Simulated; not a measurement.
Relaxed-ion elastic tensor of P2Ru in space group Pnnm (No. 58; P on 4g, Ru on 2a) in GPa (Voigt order), the unnamed program at the PBEsol level (PAW); density 6.32 g/cm³, 14.28 Å³ per atom.

|  | 1 | 2 | 3 | 4 | 5 | 6 |
|---|---|---|---|---|---|---|
| 1 | 409 | 137 | 132 | 0.0 | 0.0 | 0.0 |
| 2 | 137 | 516 | 48.5 | 0.0 | 0.0 | 0.0 |
| 3 | 132 | 48.5 | 342 | 0.0 | 0.0 | 0.0 |
| 4 | 0.0 | 0.0 | 0.0 | 93.3 | 0.0 | 0.0 |
| 5 | 0.0 | 0.0 | 0.0 | 0.0 | 190 | 0.0 |
| 6 | 0.0 | 0.0 | 0.0 | 0.0 | 0.0 | 172 |

Q: Is the crystal mechanically stable?

A: Yes: the smallest eigenvalue of C is 93.3 GPa.

Q: Work out the Voigt, Reuss and Hill averages.

A: K_V = 211, K_R = 205, K_H = 208; G_V = 154, G_R = 141, G_H = 148 GPa.

Q: Give Young's modulus, Poisson's ratio, Pugh's ratio and the universal anisotropy index.

A: E = 9KG/(3K + G) = 358 GPa; ν = 0.21; K/G = 1.41 (brittle by the Pugh limit of 1.75); A_U = 5G_V/G_R + K_V/K_R − 6 = 0.52.

Q: Estimate the sound speeds and the Debye temperature.

A: v_l = √((K + 4G/3)/ρ) = 8000 m/s, v_t = √(G/ρ) = 4830 m/s, mean 5340 m/s; Θ = (h/k)(3n/4πV)^(1/3) v_m = 656 K.

Q: Solve the Christoffel equation for the three sound speeds along x, y, z.

A: Eigenvalues of C_ijkl n_j n_l equal ρv². In km/s, slowest first: x 5.21, 5.49, 8.04; y 3.84, 5.21, 9.04; z 3.84, 5.49, 7.36.

Q: How much does each axis shrink under pressure?

A: Linear compressibilities β_i = Σ_j S_ij (j = 1 to 3): x 1.3, y 1.4, z 2.2 per TPa.

The workflow started from a Materials Project entry (that database holds measured and hypothetical structures alike); the Crystallography Open Database files this formula in space group No. 58, but the cells were not matched. Its standing as an ambient phase is unchecked. The PBEsol relaxation kept the symmetry of its start; whether a distortion lowers the energy is not shown. The run is not spin-polarised.

Potentials: the later of the program's two PAW sets.
